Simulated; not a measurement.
A starting guess for BP:

```yaml
crystal:
  lattice:
    - [0.00000, 2.09757, 2.09757]
    - [2.09757, 0.00000, 2.09757]
    - [2.09757, 2.09757, 0.00000]
  atoms:
    - { symbol: P, position: [0.00000, 0.00000, 0.00000] }
    - { symbol: B, position: [0.50000, 0.50000, 0.50000] }
```

What pressure does plane-wave PAW r²SCAN find here?

15.7 GPa.

Cell and atoms are relaxed under the start's symmetry. What changes?

The volume grows by 8.5 % and the energy changes by -35 meV/atom; space group Fm-3m. Structure at the end of this first relaxation, on a coarse k-mesh:
```yaml
crystal:
  lattice:
    - [0.00000, 2.15548, 2.15548]
    - [2.15548, 0.00000, 2.15548]
    - [2.15548, 2.15548, 0.00000]
  atoms:
    - { symbol: P, position: [0.00000, 0.00000, 0.00000] }
    - { symbol: B, position: [0.50000, 0.50000, 0.50000] }
```

The cell is a constructed one: a structure type filled with these elements; neither database checked (COD, Materials Project) lists it. It is not the phase usual at ambient conditions (space group No. 216). The r²SCAN relaxation kept the symmetry of its start; its stability against distortions is not shown here.

Potentials: the later of the program's two PAW sets.
